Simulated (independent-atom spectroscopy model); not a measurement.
Angle-resolved photoemission from 6.8 nm Hf on Si

Simulated: angle-resolved photoelectron peak ratio of a uniform film on a substrate, with effective attenuation lengths from TPP-2M inelastic mean free paths (nominal band gaps) corrected for elastic scattering by the single-scattering albedo, Dirac-Hartree-Slater cross sections, magic-angle geometry in the dipole approximation. Angles are from the surface normal. Film Hf (12.36 g/cm³) on Si (2.33 g/cm³), photon energy 1486.7 eV, peaks Hf 4d5/2 (film) and Si 2s (substrate).

Attenuation lengths: 1.88 nm for the film peak in the film, 1.96 nm for the substrate peak in the film and 2.75 nm in the substrate.

The ratio is R = R∞·[1 − exp(−d/(L_f cos θ))]/exp(−d/(L_s cos θ)), with L_f and L_s the first two lengths and R∞ = 5.297 the ratio of the bulk signals, which holds the third.

| emission angle (°) | film/substrate ratio |
| --- | --- |
| 0 | 166 |
| 10 | 176 |
| 20 | 209 |
| 30 | 288 |
